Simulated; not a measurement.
From formation energies to a reaction energy: MgH2Ir2

Level of theory: DFT PBE, scalar-relativistic, plane waves, PAW. All cells share a 420 eV cutoff and Γ-centred k meshes spaced at most about 0.3 Å⁻¹ (about 0.25 or finer for metals, 2π included). No spin polarisation.

The zero of energy is the elements' standard structures at the same level (H₂ as a molecule); no fitted shifts are applied.

All energies are static (0 K, no zero-point motion). These runs have no spin–orbit coupling, which can matter for Ir. With hydrogen, zero-point motion can shift formation energies by some tens of meV/atom.

A trial structure of MgH2Ir2 (reached from: random cell; relaxed: space group P-3m1 (No. 164), a = 2.827 Å, c = 8.324 Å) has a formation energy of 0.363 eV/atom. At its composition the lowest mixture among the elements and 5 reference phases computed alike (others may be missing) consists of these:

```json
{"phase": "H2 (gas)", "source": "element", "ΔE_f (eV/atom)": "0.000"}
{"phase": "Ir (solid)", "source": "element", "ΔE_f (eV/atom)": "0.000"}
{"phase": "Mg2Ir3 (C2/m)", "source": "Materials Project", "ΔE_f (eV/atom)": "-0.334"}
```

Question: Write the balanced decomposition and find its energy per atom, per formula unit and per mole of formula units.

Answer: Balancing Mg, H and Ir gives 2 MgH2Ir2 → 2 H2 + Ir + Mg2Ir3. The left side holds 10 atoms, and the products take 4/10 (H2), 1/10 (Ir) and 5/10 (Mg2Ir3) of them. The mixture therefore lies at 4/10 × (0.000) + 1/10 × (0.000) + 5/10 × (-0.334) = -0.167 eV/atom. The reaction energy is -0.167 − (0.363) = -0.530 eV/atom. Times 5 atoms that is -2.650 eV per MgH2Ir2, and times 96.485 it is -256 kJ per mole of MgH2Ir2. Decomposition is downhill, so the trial structure is unstable against this mixture. Entropy of the gas would favour the products further at finite temperature.
